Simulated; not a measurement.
## Is this Al2BN3 stable against decomposition?

These are results of DFT PBE, scalar-relativistic, plane waves, PAW, not measurements. All cells share a 420 eV cutoff and Γ-centred k meshes spaced at most about 0.3 Å⁻¹ (about 0.25 or finer for metals, 2π included). No spin polarisation.

Energies over the elements count from the elements' standard structures at the same level (N₂ as a molecule), with no fitted energy shifts.

These are static total energies at zero pressure. No dispersion correction is applied, so the spacing and binding between layers, chains or molecules are poorly described (Al2BN3 P-4m2, BN P6_3/mmc).

The competitors are the elements and 6 reference phases of this chemical system (from databases or known types, among them AlBN2, AlN, B13N2, BN), relaxed at the same level; other known phases may be missing.

The candidate was reached from: Mn3CoAs2 type (P-4m2).

```
Al B N
1.0
     2.63096    0.00000    0.00000
     0.00000    2.63096    0.00000
     0.00000    0.00000   10.17285
Al B N
2 1 3
Direct
  0.50000 0.00000 0.39470
  0.00000 0.50000 0.60530
  0.50000 0.50000 0.00000
  0.00000 0.00000 0.00000
  0.50000 0.00000 0.61172
  0.00000 0.50000 0.38827
```

Problem. Into what would it decompose?

Solution. Its formation energy is -0.049 eV/atom. The lowest competing mixture at this composition is this:

```csv
phase,space group,source,share of atoms,ΔE_f (eV/atom)
AlN,P6_3mc (No. 186),COD,0.6667,-1.368
BN,P6_3/mmc (No. 194),Materials Project,0.3333,-1.252
```

The mixture lies at -1.329 eV/atom, and the candidate lies 1.28 eV/atom above it. The candidate matches no cell in the subsets of the Crystallography Open Database and the Materials Project at hand. A phase this far over the hull is unlikely to be made.
